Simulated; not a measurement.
## A decomposition energy, worked out: ScAl4

The calculation used DFT PBE, scalar-relativistic, plane waves, PAW. Settings: cutoff 420 eV, Γ-centred meshes spaced at most about 0.3 Å⁻¹, and about 0.25 Å⁻¹ or finer for metals (2π included), Gaussian smearing. No spin polarisation.

Formation energies are uncorrected and refer to the elements' standard structures at the same level.

Temperature and zero-point effects are left out.

A trial structure of ScAl4 (reached from: Sc and Al ordered on hcp sites; relaxed: space group P6_3/mmc (No. 194), a = 3.025 Å, c = 22.967 Å) has a formation energy of -0.056 eV/atom. At its composition the lowest mixture among the elements and 5 reference phases computed alike (others may be missing) consists of these:

| phase | source | ΔE_f (eV/atom) |
| --- | --- | --- |
| Al (solid) | element | 0.000 |
| ScAl3 (Pm-3m) | Materials Project | -0.453 |

Q: Write the balanced decomposition and find its energy per atom, per formula unit and per mole of formula units.

A: Balancing Sc and Al gives ScAl4 → Al + ScAl3. The left side holds 5 atoms, and the products take 1/5 (Al) and 4/5 (ScAl3) of them. The mixture therefore lies at 1/5 × (0.000) + 4/5 × (-0.453) = -0.362 eV/atom. The reaction energy is -0.362 − (-0.056) = -0.306 eV/atom. Times 5 atoms that is -1.530 eV per ScAl4, and times 96.485 it is -148 kJ per mole of ScAl4. Decomposition is downhill, so the trial structure is unstable against this mixture.
